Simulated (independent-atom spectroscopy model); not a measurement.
X-ray fluorescence of CrHgO₄

Material: CrHgO₄, density 6.163 g/cm³ (from a DFT-relaxed cell). Simulated primary fluorescence of a thick homogeneous sample (Sherman equation, xraylib cascade cross sections); no secondary enhancement or detector response. Only a fixed set of main lines is modelled (Kα, Kβ; from Sc Lℓ, Lη, Lα, Lβ1-4,6,15, Lγ1-3; from Gd Mα and Mβ, which are rough), and Siegbahn partners within 80 eV are merged at their weighted mean. Lines under 1 keV or 0.3 % are left out.

Conditions: 8.048 keV photons, incidence 90°, take-off 30° from the surface.

```
energy (keV)  assignment  relative intensity  depth (μm)
       2.195    Hg Mα1,2                 7.8        0.83
       2.281       Hg Mβ                 5.0        0.91
       5.412    Cr Kα1,2               100.0         1.7
       5.947    Cr Kβ1,3                15.5         2.1
```

The depth is the 1/e sampling depth of each line in this geometry.

Question: How do the shares of the listed intensity compare with the atomic fractions?

Answer: Cr: 90.0 % of the intensity, 16.7 % of the atoms; Hg: 10.0 % of the intensity, 16.7 % of the atoms. Excitation, fluorescence yield and absorption in the matrix differ from line to line. No peak is listed for O (not excited, outside the range or under the cut).
